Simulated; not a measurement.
AlN:
```
CELL_PARAMETERS angstrom
      0.00000     2.01522     2.01522
      2.01522     0.00000     2.01522
      2.01522     2.01522     0.00000
ATOMIC_POSITIONS crystal
  Al 0.50000 0.50000 0.50000
  N  0.00000 0.00000 0.00000
```

Relaxed with HSE06. Special points in fractions of this cell's reciprocal vectors: Γ (0.000, 0.000, 0.000); X (0.500, 0.000, 0.500); U (0.625, 0.250, 0.625); K (0.375, 0.375, 0.750); L (0.500, 0.500, 0.500); W (0.500, 0.250, 0.750).

### Question
List the band energies nearest the valence-band maximum at these points for plane-wave PAW HSE06.

### Answer
In eV from the valence-band maximum; about four levels below and three above (degenerate sets whole), none deeper than 8.9 eV; … stands for higher levels left out; points with the same levels are listed once.

| k | below | above |
|---|---|---|
| Γ | 0.00 0.00 0.00 | 7.35 … |
| X | -8.07 -3.07 -3.07 | 6.14 6.52 … |
| U | -7.12 -5.91 -2.53 | 7.35 10.95 … |
| L | -1.20 -1.20 | 7.61 … |
| W | -6.22 -6.22 -4.20 | 9.86 … |

Space group Fm-3m (rock salt). This is a known high-pressure phase of the composition, computed here at zero pressure and temperature. Symmetry was held in the HSE06 relaxation; its stability against distortions is not shown here. The hybrid was solved on a coarse mesh, the path and, where they were found, the r²SCAN edge points; its band edges are the extreme levels among these.

Potentials: the later of the program's two PAW sets.
